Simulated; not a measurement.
GeS in space group Pnma (No. 62; Ge on 4c, S on 4c), plane-wave PAW r²SCAN, all energies at zero smearing, with the estimated change up to a 700 eV cutoff added, with one set of potentials and settings (totals compare only within such a set). Cell of 8 atoms (4 Ge, 4 S): -20836.954 eV.

```
element             reference phase  E (eV/atom)
-------  --------------------------  -----------
Ge       Fd-3m, 2 atoms in the cell   -4302.9041
S        P2/c, 32 atoms in the cell    -905.8156
```

Formation energy per atom, worked out: (-20836.954 − 4×(-4302.9041) − 4×(-905.8156))/8 = -0.259 eV/atom (-25 kJ per mol of atoms), at 0 K, without zero-point energy or fitted corrections.

Symmetry was held in the r²SCAN relaxation. A crystal of weakly bound layers computed without a dispersion correction: the cell and the soft elastic constants depend strongly on that. The references are the lowest solids computed at this level, not always the standard phases.

Potentials: the later of the program's two PAW sets.
